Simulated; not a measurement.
Starting cell, MoS$_{2}$ (3R-MoS2 type, space group R3m):

```yaml
crystal:
  lattice:
    - [1.55780, 0.89940, 5.78545]
    - [-1.55780, 0.89940, 5.78545]
    - [0.00000, -1.79879, 5.78545]
  atoms:
    - { symbol: Mo, position: [0.00004, 0.00004, 0.00004] }
    - { symbol: S, position: [0.75647, 0.75647, 0.75647] }
    - { symbol: S, position: [0.57679, 0.57679, 0.57679] }
```

Scan: atom 3 (S, nearest neighbour Mo at 2.381 Å; its periodic images, 3.1 Å or more away, move with it) is displaced towards the nearest neighbour, direction (-0.654, -0.378, 0.655) in Cartesian axes, by s. The other atoms stay.

Method: PBEsol-D3(BJ) (plane waves to 420 eV, PAW, scalar-relativistic). k mesh 10×10×10 (Γ-centred), Fermi-Dirac smearing 0.05 eV. E stands for the smeared free energy. Stress and pressure are positive under compression. Left out: 1 of 11 points, with atoms too close for the PAW data. As the smearing reaches across the gap at some points, energies and forces of such displacements shift with the k mesh and the smearing. F∥ is the force on the atom along that direction. F⊥ is the part of the force across the line. MoS2 is run without spin polarisation. MoS2 was relaxed with its symmetry unable to fall. This is one of several known forms of MoS2; the measured ambient cells at hand have space group No. 194. ΔE is measured from the undisplaced structure.

```tsv
s (Å)	ΔE (meV/cell)	|F⊥| (eV/Å)	F∥ (eV/Å)	P (GPa)
-0.480	980	1.375	3.135	-9.8
-0.384	688	1.175	2.915	-8.6
-0.288	425	0.935	2.532	-7.2
-0.192	208	0.658	1.955	-5.4
-0.096	57	0.345	1.136	-3.0
0.000	0	0.000	0.000	0.0
0.096	71	0.376	-1.551	3.9
0.192	315	0.781	-3.655	8.9
0.288	796	1.214	-6.486	15.4
0.384	1591	1.644	-10.247	23.7
```

Derived quantities:

The energy at s = 0.384 Å comes out as 1591 meV/cell and the force along the line at s = -0.480 Å is 3.13 eV/Å. The force constant k = d²E/ds² at s = 0 (finite differences) is 13.8 eV/Å². Symmetry of the curve: not even: the positive side lies higher at ±0.384 Å. Shape of the curve: a single well with its minimum at or next to zero displacement. Harmonic estimate at the end of the scan: ½ks² = 1017 meV/cell against the computed 1591 meV/cell, so the well is stiffer than harmonic there.

The 11 points together took about 7 core-minutes (a rough figure).

(For displaced atoms, the force is minus the slope of the energy, and its curvature is a force constant, which sets phonon frequencies.)
